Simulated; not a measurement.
Formation energy of AcS, relaxed from a CuPt-type start to space group Fm-3m (read at 0.02 Å)

Computed with an electronic-structure code (plane waves, PAW, 600 eV cutoff): PBEsol, scalar-relativistic, no spin polarisation, Γ-centred 10×10×10 mesh, 0.05 eV Gaussian smearing; PAW files: the program's generated set soft_2.

The structure was built from a prototype; whether the compound forms in it isn't claimed.

The structure is cubic, space group Fm-3m (No. 225). The conventional cell has a = 6.015 Å, b = 6.015 Å, c = 6.015 Å, α = 90.00°, β = 90.00°, γ = 90.00°. Ac (site symmetry m-3m) is surrounded by 6 S at 3.01 Å. Around S (site symmetry m-3m) lie 6 Ac at 3.01 Å. (Shells end 15 % past the nearest neighbour.)

The elements were computed in their standard states with the same datasets, cutoff and functional (metals past bismuth relaxed, though not below 94.5 % of their measured volumes, the rest of the way estimated from pressure and bulk modulus). Total energies depend on the potentials used, so only differences within one code and one set of settings carry meaning.

Energy of the relaxed cell (2 atoms, smearing extrapolated to zero): -16747.470 eV. Elements, in eV/atom: Ac -15858.377, S -884.892.

Q: What is the formation energy?

A: [-16747.470 − (1 × -15858.377 + 1 × -884.892)] / 2 = -2.10 eV/atom, or -203 kJ per mole of atoms.

The value is for 0 K, without zero-point energy. Uncorrected semilocal values for oxides, chalcogenides and halides often miss by tenths of an eV an atom. A negative value shows stability against the elements alone, not against other compounds or structures.

With 27 valence electrons in the calculation's cell and no magnetic order, the bands, two electrons each, can't all be full or empty: band theory demands a metal. A formal count (Ac³⁺, S²⁻) leaves 1 electron a formula unit beyond the anions' closed shells. It goes into the bands above the anion p states, which fits the metal found.

No spin–orbit coupling, a notable omission for heavy elements. Spin polarisation wasn't tried.

Wall time of the runs with 2 atoms in the input, where recorded: PBEsol fixed-volume relaxation (4 runs), 7.9 to 8.1 s each; PBEsol single point, 11 s. They ran on 4 threads (processor not recorded). This isn't a like-for-like benchmark. The program was a development build.
